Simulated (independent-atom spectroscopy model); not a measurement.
**X-ray reflectivity of CeO₂ / SiC**

Simulated: specular X-ray reflectivity by Parratt recursion with Névot-Croce roughness and Henke factors; no beam divergence or background; θ is the grazing angle of incidence, not 2θ. Photon energy 17479.3 eV; layers from the top.

```
layer  density (g/cm³)  thickness (nm)  roughness of its top (nm)
 CeO₂             7.15            2.54                       0.19
  SiC             3.21       substrate                       0.55
```

| θ (°) | log₁₀ R |
| --- | --- |
| 0.1 | -0.03 |
| 0.15 | -0.87 |
| 0.2 | -1.33 |
| 0.25 | -1.64 |
| 0.3 | -1.91 |
| 0.35 | -2.15 |
| 0.4 | -2.39 |
| 0.45 | -2.62 |
| 0.5 | -2.86 |
| 0.55 | -3.11 |
| 0.6 | -3.37 |
| 0.65 | -3.62 |
| 0.7 | -3.87 |
| 0.75 | -4.07 |
| 0.8 | -4.22 |
| 0.85 | -4.32 |
| 0.9 | -4.38 |
| 0.95 | -4.42 |
| 1 | -4.47 |
| 1.05 | -4.53 |
| 1.1 | -4.61 |
| 1.15 | -4.69 |
| 1.2 | -4.78 |
| 1.25 | -4.89 |
| 1.3 | -4.99 |
| 1.35 | -5.09 |
| 1.4 | -5.19 |
| 1.45 | -5.29 |
| 1.5 | -5.38 |
| 1.55 | -5.46 |
| 1.6 | -5.54 |
| 1.65 | -5.61 |
| 1.7 | -5.68 |
| 1.75 | -5.76 |
| 1.8 | -5.83 |
| 1.85 | -5.90 |
| 1.9 | -5.98 |
| 1.95 | -6.05 |
| 2 | -6.12 |
| 2.05 | -6.20 |

The reflectivity stays below one half from 0.15° on. Away from its ends the grid shows no minima deeper than 0.02 in log₁₀ R, and log₁₀ R is -6.2 at 2.05°.
